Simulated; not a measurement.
CdSe (zinc blende, space group No. 216) at seven volumes, DFT-PBEsol with PAW potentials, scaled uniformly. One row is withheld.

```tsv
V (Å³/atom)	P (GPa)	gap on the k-mesh (eV)
25.589	6.13	0.66
26.432	3.72	0.60
27.276	1.70	0.54
28.119	0.00	0.48
28.963	?	?
29.806	-2.65	0.37
30.650	-3.67	0.31
```

Fit the shown pressures and predict the withheld one.

P = (3/2)B₀(x^(7/2) − x^(5/2))[1 + (3/4)(B′ − 4)(x − 1)] with x = (V₀/V)^(2/3). Least squares on the six rows gives V₀ = 28.117 Å³/atom, B₀ = 52.1 GPa, B′ = 4.70. At V = 28.963, x = 0.9804 and P = -1.44 GPa. The run itself gave -1.44 GPa.

Do the same for the gap.

A parabola in y = ln(V/V₀) gives E_g = 0.48 + (-1.9)y + (0)y² eV; at y = 0.0296 that is 0.42 eV. The run gave 0.42 eV.

Space group F-43m (zinc blende). The PBEsol relaxation kept the symmetry of its start. Scalar-relativistic: spin–orbit coupling is off unless named, which matters more the heavier the elements.

Potentials: the later of the program's two PAW sets.
